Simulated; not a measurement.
Formation energies in the F–Pb system, lowest calculated structure of each composition. Computed with r2SCAN (plane waves to 500 eV, PAW, scalar-relativistic). Element references, the lowest calculated here: F (R-3m, a generated molecular cell), Pb (Fm-3m); gases are represented by their molecular solids.

```csv
phase,x(Pb),space group,E_f (eV/atom)
F,0.000,R-3m,0.00
PbF2,0.333,Fm-3m,-2.53
PbF,0.500,P6₃mc,-1.61
Pb,1.000,Fm-3m,0.00
```

Question: Construct the convex hull: which compounds lie on it, and how far above it are the others?

Answer: For PbF a lower structure may exist, so its energy is an upper bound. On the hull: PbF2. PbF 0.28 eV/atom above.

Hull of the energies calculated here, no anion corrections, zero temperature, no zero-point energy; an uncalculated phase could lie lower. Values are rounded to 0.01 eV/atom. Not shown to be the ambient phase of their composition (a lower form may be missing, and a cell relaxed within its start's symmetry can be a saddle point): PbF (P6₃mc, a hypothetical crystal). PbF2 is taken in its cubic fluorite form (β), not the orthorhombic α form that is stable at ambient conditions. Spin-orbit coupling is missing from these energies, which matters for elements this heavy. The compounds carry no spin polarisation.
